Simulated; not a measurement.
Si2BSb in space group R3m (No. 160; B on 3a, Sb on 3a, Si on 3a, Si on 3a) at seven volumes, PBEsol in a plane-wave PAW code, shape and atoms relaxed at each. One row is withheld.

```
V (Å³/atom)  P (GPa)
-----------  -------
17.004          8.18
17.564             ?
18.125          2.61
18.685          0.00
19.246         -2.36
19.807         -4.42
20.367         -6.20
```

### Question
Fit the shown pressures and predict the withheld one.

### Answer
Third-order Birch–Murnaghan: P = (3/2)B₀(x^(7/2) − x^(5/2))[1 + (3/4)(B′ − 4)(x − 1)] with x = (V₀/V)^(2/3). Least squares on the six rows gives V₀ = 18.687 Å³/atom, B₀ = 79.79 GPa, B′ = 1.99. At V = 17.564, x = 1.0422 and P = 5.24 GPa. The run itself gave 5.58 GPa. The miss has a structural side: from 17.564 to 17.004 Å³/atom the c axis lengthens although the volume shrinks, and the pressure rises less than in the step before. One smooth equation of state doesn't describe this softening, and the row at the smallest volume pulls the fitted B′ down.

The crystal is hypothetical: its elements were put on the sites of a known structure type, and neither database checked (COD, Materials Project) lists it. The cell was relaxed with PBEsol under the symmetry of its start; whether a distortion lowers the energy is not shown. The volume moved by 18 % from the start of the relaxation. Its formation energy is positive at this level, so it is unstable against the elements. Spin–orbit coupling is left out wherever it is not named.

Potentials: the earlier of the program's two PAW sets. The files were generated under PBE; for other functionals the program regenerates the frozen cores, and for LDA and PBEsol the local potential too.
